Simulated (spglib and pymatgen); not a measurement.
```
Ba(MgSb)2
1.0
    4.79854     0.00000     0.00000
   -2.39927     4.15566     0.00000
    0.00000     0.00000     8.20590
Ba Mg Sb
1 2 2
Cartesian
  0.00000   0.00000   0.00000
  2.39927   1.38522   3.09083
  0.00000   2.77044   5.11507
  2.39927   1.38522   5.99449
  0.00000   2.77044   2.21141
```

Question: Compute the reciprocal basis b1, b2, b3 (a_i·b_j = 2π δ_ij).

Answer: rows in 1/Å:
```
1.3094  0.7560  0.0000
0.0000  1.5120  0.0000
0.0000  0.0000  0.7657
```

Zone volume 1.516 Å⁻³.

Question: Reduce the Γ-centred 12×12×4 Monkhorst–Pack mesh by symmetry and time reversal: how many points are left?

Answer: 69 of 576.

Question: Give a standard band path and its points in this reciprocal basis.

Answer: One answer among several that fit: the path of Hinuma et al. (seekpath, lattice type hP2): Γ–M, M–K, K–Γ, Γ–A, A–L, L–H, H–A, L–M, H–K.

| point | k1 | k2 | k3 |
|---|---|---|---|
| Γ | 0.0000 | 0.0000 | 0.0000 |
| M | 0.5000 | 0.0000 | 0.0000 |
| K | 0.3333 | 0.3333 | 0.0000 |
| A | 0.0000 | 0.0000 | 0.5000 |
| L | 0.5000 | 0.0000 | 0.5000 |
| H | 0.3333 | 0.3333 | 0.5000 |

The structure is the DFT-relaxed one (GGA, GGA+U or r2SCAN) of Materials Project entry mp-9567. By spglib and pymatgen, symprec 0.01 Å.
